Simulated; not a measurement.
Input:

Input:
```yaml
crystal:
  lattice:
    - [2.249954972, 1.2990121087, 7.3480347006]
    - [-2.249954972, 1.2990121087, 7.3480347006]
    - [0.0, -2.5980242174, 7.3480347006]
  atoms:
    - { symbol: Al, position: [0.0003587937, 0.0003587937, 0.0003587937] }
    - { symbol: In, position: [0.4994009036, 0.4994009036, 0.4994009036] }
    - { symbol: Sb, position: [0.8794106175, 0.8794106175, 0.8794106175] }
    - { symbol: Sb, position: [0.3708226851, 0.3708226851, 0.3708226851] }
kpoints:
  mp_grid: { grid: [7, 7, 7] }
hamiltonian:
  xc: r2scan
  pseudopotentials: { kind: paw }
scf:
  occupations: { method: gaussian, width: 0.01 }
relax:
  f_tol: 0.002
  max_steps: 60
  cell: { stress_tol: 0.008 }
output: { eigenvalues: true }
```

Output (shortened):

```
basis.fft_grid_basis auto: the FFT boxes are laid along the combinations [[1, 0, -1], [0, 1, -1], [0, 0, 1]] of the cell's own vectors, 4.500, 4.500 and 7.794 …
Pseudopotential: Al, paw, valence charge 3
Pseudopotential: In, paw, valence charge 13
Pseudopotential: Sb, paw, valence charge 15
Functional definition: r2SCAN
Crystal: 4 atoms, lattice volume = 128.857 Å³
Basis set: ecut = 500 eV, 3261 PW (Γ), FFT grids on a1−a3, a2−a3, a3, exchange–correlation on 144×144×240 points (64 copies of the dense FFT grid, shifted against one another)
Bands: 28, of which v1, the nominal top of the filled ones, is band 23 counted from 1 (22 counted from 0)
Symmetry: 6 space group operations
Space group: R3m (ITA 160), of the structure as read, at distance tolerance 5.1e-5 Å
k-points: 44 of 343 (time reversal used)
SCF iter   1: F=—  HF=-19151.429744 eV  |F-HF|=—  |Δ(HF+E_count)|=         —  Δρ=5.12e-3  dr2=3.91e-2  dr2_τ=1.25e-2  ethr=1.77e-3  ⟨swp⟩=8.0  Hψ=6294  notcnv=0
preconditioner: auto → Resta (q_TF=auto, 2.298 Å⁻¹)
SCF iter   2: F=—  HF=-19151.446565 eV  |F-HF|=—  |Δ(HF+E_count)|=   1.68e-2  Δρ=2.18e-3  dr2=6.66e-3  dr2_τ=8.86e-5  ethr=8.49e-5  ⟨swp⟩=3.0  Hψ=2396  notcnv=0  defer=44
SCF iter   3: F=—  HF=-19151.445764 eV  |F-HF|=—  |Δ(HF+E_count)|=   8.02e-4  Δρ=7.18e-4  dr2=6.68e-4  dr2_τ=1.61e-5  ethr=1.45e-5  ⟨swp⟩=3.1  Hψ=1724  notcnv=0  defer=44
SCF iter   4: F=—  HF=-19151.445782 eV  |F-HF|=—  |Δ(HF+E_count)|=   1.79e-5  Δρ=1.39e-4  dr2=3.98e-5  dr2_τ=1.65e-6  ethr=1.45e-6  ⟨swp⟩=2.0  Hψ=1681  notcnv=0  defer=44
SCF iter   5: F=—  HF=-19151.445790 eV  |F-HF|=—  |Δ(HF+E_count)|=   8.23e-6  Δρ=4.34e-5  dr2=3.67e-6  dr2_τ=1.95e-7  ethr=8.66e-8  ⟨swp⟩=2.0  Hψ=1759  notcnv=0  defer=43
SCF iter   6: F=—  HF=-19151.445791 eV  |F-HF|=—  |Δ(HF+E_count)|=   8.55e-7  Δρ=1.09e-5  dr2=1.79e-7  dr2_τ=3.06e-9  ethr=7.98e-9  ⟨swp⟩=2.0  Hψ=1762  notcnv=0  defer=43
SCF iter   7: F=-19151.445791 eV  HF=-19151.445791 eV  |F-HF|=2.78e-9  |Δ(HF+E_count)|=   1.51e-7  Δρ=2.72e-6  dr2=1.01e-8  dr2_τ=1.88e-10  ethr=2.17e-10  ⟨swp⟩=10.8  Hψ=5668  notcnv=0
SCF 1 converged in 7 iterations: F = -19151.445791 eV  dr2 = 1.01e-8
relax step   1: F+E_penalty+E_count = -19151.44579084 eV  Δ(F+E_penalty+E_count) = +0.000e0 eV  max|allowed force component| = 1.427e-3 eV/Å  Δτ_max = 0.0000 Å  P = -0.002 GPa  Ω = 128.857 Å³  (7 SCF iters, dr2 threshold 1.00e-7 eV, accepted)
Crystal: 4 atoms, lattice volume = 128.846 Å³
Basis set: ecut = 500 eV, 3273 PW (Γ), FFT grids on a1−a3, a2−a3, a3, exchange–correlation on 144×144×240 points (64 copies of the dense FFT grid, shifted against one another)
iter 1 solved again at ethr=1.38e-8 eV; its pass at ethr=3.10e-3 eV (dr2=6.35e-6 eV) is discarded
SCF iter   1: F=—  HF=-19151.445728 eV  |F-HF|=—  |Δ(HF+E_count)|=         —  Δρ=7.49e-5  dr2=9.25e-6  dr2_τ=6.59e-5  ethr=1.38e-8  ⟨swp⟩=3.0  Hψ=7524  notcnv=0
preconditioner: auto → Resta (q_TF=auto, 2.298 Å⁻¹)
SCF iter   2: F=—  HF=-19151.445802 eV  |F-HF|=—  |Δ(HF+E_count)|=   7.35e-5  Δρ=4.31e-5  dr2=3.32e-6  dr2_τ=4.71e-8  ethr=1.38e-8  ⟨swp⟩=3.0  Hψ=2344  notcnv=0
SCF iter   3: F=—  HF=-19151.445799 eV  |F-HF|=—  |Δ(HF+E_count)|=   2.65e-6  Δρ=2.13e-5  dr2=7.05e-7  dr2_τ=9.49e-9  ethr=7.21e-9  ⟨swp⟩=2.0  Hψ=1406  notcnv=0
SCF iter   4: F=—  HF=-19151.445799 eV  |F-HF|=—  |Δ(HF+E_count)|=   2.19e-8  Δρ=3.18e-6  dr2=1.47e-8  dr2_τ=3.95e-10  ethr=1.53e-9  ⟨swp⟩=2.0  Hψ=1581  notcnv=0
SCF iter   5: F=-19151.445799 eV  HF=-19151.445799 eV  |F-HF|=4.44e-10  |Δ(HF+E_count)|=   6.33e-9  Δρ=1.11e-6  dr2=2.41e-9  dr2_τ=4.13e-11  ethr=7.88e-12  ⟨swp⟩=5.1  Hψ=4580  notcnv=0
SCF 2 converged in 5 iterations: F = -19151.445799 eV  dr2 = 2.41e-9
relax step   2: F+E_penalty+E_count = -19151.44579901 eV  Δ(F+E_penalty+E_count) = -8.173e-6 eV  max|allowed force component| = 5.347e-3 eV/Å  Δτ_max = 0.0014 Å  P = +0.003 GPa  Ω = 128.846 Å³  energy of the carried Pulay correction = +5.042e-7 eV  (5 SCF …
Crystal: 4 atoms, lattice volume = 128.853 Å³
iter 1 solved again at ethr=3.70e-9 eV; its pass at ethr=3.10e-3 eV (dr2=1.70e-6 eV) is discarded
SCF iter   1: F=—  HF=-19151.445788 eV  |F-HF|=—  |Δ(HF+E_count)|=         —  Δρ=3.54e-5  dr2=1.98e-6  dr2_τ=1.85e-5  ethr=3.70e-9  ⟨swp⟩=3.0  Hψ=7348  notcnv=0
preconditioner: auto → Resta (q_TF=auto, 2.298 Å⁻¹)
SCF iter   2: F=—  HF=-19151.445805 eV  |F-HF|=—  |Δ(HF+E_count)|=   1.72e-5  Δρ=2.21e-5  dr2=7.70e-7  dr2_τ=1.31e-8  ethr=3.70e-9  ⟨swp⟩=2.5  Hψ=2290  notcnv=0
SCF iter   3: F=—  HF=-19151.445805 eV  |F-HF|=—  |Δ(HF+E_count)|=   3.97e-8  Δρ=8.94e-6  dr2=1.22e-7  dr2_τ=2.93e-9  ethr=1.67e-9  ⟨swp⟩=2.0  Hψ=1460  notcnv=0
SCF iter   4: F=—  HF=-19151.445805 eV  |F-HF|=—  |Δ(HF+E_count)|=   6.74e-9  Δρ=2.01e-6  dr2=6.05e-9  dr2_τ=1.38e-10  ethr=2.66e-10  ⟨swp⟩=2.0  Hψ=1580  notcnv=0
SCF iter   5: F=-19151.445805 eV  HF=-19151.445805 eV  |F-HF|=1.46e-11  |Δ(HF+E_count)|=   1.26e-9  Δρ=8.47e-7  dr2=1.23e-9  dr2_τ=2.04e-11  ethr=3.88e-12  ⟨swp⟩=5.8  Hψ=4946  notcnv=0
SCF 3 converged in 5 iterations: F = -19151.445805 eV  dr2 = 1.23e-9
relax step   3: F+E_penalty+E_count = -19151.44580478 eV  Δ(F+E_penalty+E_count) = -5.763e-6 eV  max|allowed force component| = 2.567e-3 eV/Å  Δτ_max = 0.0010 Å  P = -0.001 GPa  Ω = 128.853 Å³  energy of the carried Pulay correction = +1.459e-7 eV  (5 SCF …
Crystal: 4 atoms, lattice volume = 128.852 Å³
iter 1 solved again at ethr=2.55e-10 eV; its pass at ethr=3.10e-3 eV (dr2=1.17e-7 eV) is discarded
SCF iter   1: F=—  HF=-19151.445804 eV  |F-HF|=—  |Δ(HF+E_count)|=         —  Δρ=8.99e-6  dr2=1.26e-7  dr2_τ=1.53e-6  ethr=2.55e-10  ⟨swp⟩=2.9  Hψ=6783  notcnv=0
preconditioner: auto → Resta (q_TF=auto, 2.298 Å⁻¹)
SCF iter   2: F=—  HF=-19151.445805 eV  |F-HF|=—  |Δ(HF+E_count)|=   1.21e-6  Δρ=6.33e-6  dr2=4.11e-8  dr2_τ=9.16e-10  ethr=2.55e-10  ⟨swp⟩=2.5  Hψ=2264  notcnv=0
SCF iter   3: F=—  HF=-19151.445805 eV  |F-HF|=—  |Δ(HF+E_count)|=   2.39e-9  Δρ=2.28e-6  dr2=5.10e-9  dr2_τ=2.17e-10  ethr=8.93e-11  ⟨swp⟩=2.7  Hψ=1677  notcnv=0
SCF iter   4: F=-19151.445805 eV  HF=-19151.445805 eV  |F-HF|=3.64e-11  |Δ(HF+E_count)|=  6.88e-10  Δρ=3.10e-7  dr2=1.47e-10  dr2_τ=1.56e-11  ethr=1.00e-12  ⟨swp⟩=4.0  Hψ=5345  notcnv=0
SCF 4 converged in 4 iterations: F = -19151.445805 eV  dr2 = 1.47e-10
relax step   4: F+E_penalty+E_count = -19151.44580530 eV  Δ(F+E_penalty+E_count) = -5.275e-7 eV  max|allowed force component| = 5.740e-4 eV/Å  Δτ_max = 0.0002 Å  P =  0.000 GPa  Ω = 128.852 Å³  energy of the carried Pulay correction = +2.082e-7 eV  (4 SCF …
Crystal: 4 atoms, lattice volume = 128.852 Å³
iter 1 solved again at ethr=3.23e-7 eV; its pass at ethr=3.10e-3 eV (dr2=1.49e-4 eV) is discarded
SCF iter   1: F=—  HF=-19151.445808 eV  |F-HF|=—  |Δ(HF+E_count)|=         —  Δρ=1.28e-6  dr2=7.87e-10  dr2_τ=2.05e-10  ethr=3.23e-7  ⟨swp⟩=3.0  Hψ=9452  notcnv=0
preconditioner: auto → Resta (q_TF=auto, 2.298 Å⁻¹)
SCF iter   2: F=—  HF=-19151.445804 eV  |F-HF|=—  |Δ(HF+E_count)|=   4.50e-6  Δρ=7.33e-7  dr2=2.81e-10  dr2_τ=8.47e-11  ethr=1.71e-12  ⟨swp⟩=4.0  Hψ=3553  notcnv=0
SCF iter   3: F=—  HF=-19151.445804 eV  |F-HF|=—  |Δ(HF+E_count)|=  2.40e-10  Δρ=4.92e-7  dr2=1.26e-10  dr2_τ=2.94e-11  ethr=1.00e-12  ⟨swp⟩=1.0  Hψ=1232  notcnv=0
SCF iter   4: F=—  HF=-19151.445804 eV  |F-HF|=—  |Δ(HF+E_count)|=  2.69e-10  Δρ=1.24e-7  dr2=1.14e-11  dr2_τ=8.66e-13  ethr=1.00e-12  ⟨swp⟩=3.0  Hψ=2437  notcnv=0
SCF iter   5: F=—  HF=-19151.445804 eV  |F-HF|=—  |Δ(HF+E_count)|=    0.00e0  Δρ=7.27e-8  dr2=3.79e-12  dr2_τ=1.24e-13  ethr=1.00e-12  ⟨swp⟩=1.0  Hψ=1232  notcnv=0
SCF iter   6: F=—  HF=-19151.445804 eV  |F-HF|=—  |Δ(HF+E_count)|=  7.28e-12  Δρ=5.18e-8  dr2=1.78e-12  dr2_τ=7.86e-14  ethr=1.00e-12  ⟨swp⟩=1.0  Hψ=1232  notcnv=0
SCF iter   7: F=-19151.445804 eV  HF=-19151.445804 eV  |F-HF|=0.00e0  |Δ(HF+E_count)|=  7.28e-12  Δρ=2.95e-8  dr2=5.86e-13  dr2_τ=2.86e-14  ethr=1.00e-12  ⟨swp⟩=5.0  Hψ=4139  notcnv=0
SCF 5 converged in 7 iterations: F = -19151.445804 eV  dr2 = 5.86e-13
relax step   5: F+E_penalty+E_count = -19151.44580357 eV  Δ(F+E_penalty+E_count) = +1.728e-6 eV  max|allowed force component| = 5.823e-4 eV/Å  Δτ_max = 0.0000 Å  P =  0.000 GPa  Ω = 128.852 Å³  stress off target by 3.43e-4 GPa  SCF on the basis re-selected at …
basis re-selected at this cell: Δ(F+E_penalty+E_count) = +1.728e-6 eV, ΔP =  0.000 GPa vs the last step
the relaxation is at rest under the 6 symmetry operations that the run kept from its start: a minimum is not shown …
SCF converged after 7 iterations
Stability not checked: this state was not tested for a lower state beside it, because too few of the mixer's solves of this state at the end of the SCF gave a …
Free energy (F): -19151.445804 eV
Harris-Foulkes:  -19151.445804 eV  (|F-HF|=0.00e0)
Internal energy: -19151.445804 eV  (E = F + TS)
E sigma→0 (E₀):  -19151.445804 eV
Fermi energy:    6.933372 eV
--- Per-component energies (eV) ---
  E_band       = -507.606795
  E_kinetic    = 677.927393
  E_local      = -5376.309875  (includes V_loc(G=0)·N_el)
  E_nonlocal   = 1105.566436
  E_hartree    = 2370.139335
  E_xc         = -490.845383
  E_vxc        = -341.138210  (∫ρ·V_xc dr)
  E_paw        = -13864.835164  (= ΣΔE_a)
  E_vpaw       = -1336.285833  (= ΣTr[D̂ρ^β])
  E_aug_tail   = 0.000006  (compensation charges beyond the density's cutoff)
  E_vtau       = 22.354605  (kinetic-family band-sum trace: ∫τ·v_τ [+ j·A + Jᵃ·Aᵃ] dr)
  E_ewald      = -3575.006062
  E_core_change = 1.917512  (= ΣΔE_core)
  E_smearing   =  0.000000  (= −TS)
  E_closure    =  0.000000  (closes the sum)
  Σ components = -19151.445804   (vs F -19151.445804, Δ=0.00e0)
  [band-id]    e_kinetic+e_local+e_nonlocal+2·e_hartree+e_vxc+e_vpaw+e_augmentation_tail+e_vtau = -507.606809   (vs E_band -507.606795, Δ=-1.34e-5)
--- Forces (eV/Å), atoms counted from 1 ---
  atom   1  Al     0.00000000     0.00000000    -0.00014448
  atom   2  In     0.00000000     0.00000000    -0.00016225
  atom   3  Sb     0.00000000     0.00000000     0.00058208
  atom   4  Sb     0.00000000     0.00000000    -0.00027642
  max |Σ_I F_I| component: 1.06e-6 eV/Å
--- Stress (GPa, compression-positive) ---
       -0.000343       0.000000       0.000000
        0.000000      -0.000343       0.000000
        0.000000       0.000000       0.000176
  P = ⅓ Tr σ = -0.0002 GPa (-0.002 kbar)
--- Band table (eV; the first three rows and the last of 44) ---
  k-point 0: bands = ["-22.7351", "-22.7207", "-22.7207", "-22.7027", "-22.7027", "-22.5897", "-22.5897", "-22.5813", "-22.5631", "-22.5631", "-8.5274", "-8.5011", "-8.5011", "-8.4170", "-8.4170", "-4.5868", "-3.1771", "0.8007", "5.3158", "5.3158", "6.3185", …
  k-point 1: bands = ["-22.7347", "-22.7208", "-22.7205", "-22.7028", "-22.7023", "-22.5898", "-22.5893", "-22.5810", "-22.5632", "-22.5629", "-8.5336", "-8.4999", "-8.4958", "-8.4195", "-8.4165", "-4.4110", "-3.0597", "0.8925", "4.2085", "4.8827", "5.1010", …
  k-point 2: bands = ["-22.7339", "-22.7212", "-22.7200", "-22.7029", "-22.7013", "-22.5900", "-22.5884", "-22.5804", "-22.5634", "-22.5625", "-8.5518", "-8.4929", "-8.4850", "-8.4247", "-8.4145", "-3.9174", "-2.7950", "0.9733", "2.8932", "3.2736", "4.7206", …
  k-point 43: bands = ["-22.7347", "-22.7208", "-22.7205", "-22.7028", "-22.7023", "-22.5898", "-22.5893", "-22.5810", "-22.5632", "-22.5629", "-8.5341", "-8.4994", "-8.4958", "-8.4195", "-8.4165", "-3.9268", "-3.8161", "2.4998", "3.0546", "4.5053", "5.1424", …
--- Relaxed structure (4 steps of the walk, 4 accepted, 1 SCFs on fresh bases) ---
  F+E_penalty+E_count = -19151.44580357 eV   max|allowed force component| = 5.823e-4 eV/Å   (the final SCF, on the basis selected at the relaxed cell)
  cell:  # Å, volume = 128.8522 Å³
    - [2.2492866622635597, 1.2986262599425007, 7.352103655800301]
    - [-2.2492866622635597, 1.2986262599425007, 7.352103655800301]
    - [0.0, -2.5972525198850014, 7.352103655800301]
  atoms:
    - { symbol: Al, position: [0.00033959440052117853, 0.00033959440052117853, 0.00033959440052117853] }
    - { symbol: In, position: [0.49937603089774907, 0.49937603089774907, 0.49937603089774907] }
    - { symbol: Sb, position: [0.879424499949165, 0.879424499949165, 0.879424499949165] }
    - { symbol: Sb, position: [0.3708528746525652, 0.3708528746525652, 0.3708528746525652] }
```

Cost: around 80 core-seconds (rough) on shared cores.

The workflow started from a Materials Project entry (that database holds measured and hypothetical structures alike); the Crystallography Open Database copy checked does not list it. With Al and In taken as one species the cell has the higher symmetry F-43m, so it may be an ordered model of a mixed-site phase. Its standing as an ambient phase is unchecked. The cell was relaxed with r²SCAN under the symmetry of its start; whether a distortion lowers the energy is not shown. Scalar-relativistic: spin–orbit coupling is off unless named, which matters more the heavier the elements.

Potentials: the later of the program's two PAW sets.

The program is a plane-wave DFT code.
